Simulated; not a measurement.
AlP:
```
CELL_PARAMETERS angstrom
      3.86133     0.00000     0.00000
     -1.93067     3.34401     0.00000
      0.00000     0.00000     6.33898
ATOMIC_POSITIONS crystal
  Al 0.33333 0.66667 0.00008
  Al 0.66667 0.33333 0.50008
  P  0.33333 0.66667 0.37492
  P  0.66667 0.33333 0.87492
```

Relaxed with PBEsol.

Q: Give charges and volumes of the independent atoms from Bader basins, DFT-PBEsol with PAW potentials.

A: 

```tsv
atom	Bader charge (e)	Bader volume (Å³)
Al1	+2.08	7.0
P3	-2.08	34.0
```

Space group P6_3mc (wurtzite). The first step of the workflow began from a Materials Project structure, measured or hypothetical; the Crystallography Open Database copy checked does not list it. It is not the phase usual at ambient conditions (space group No. 216). The cell was relaxed with PBEsol under the symmetry of its start; its stability against distortions is not shown here.

Potentials: the later of the program's two PAW sets.
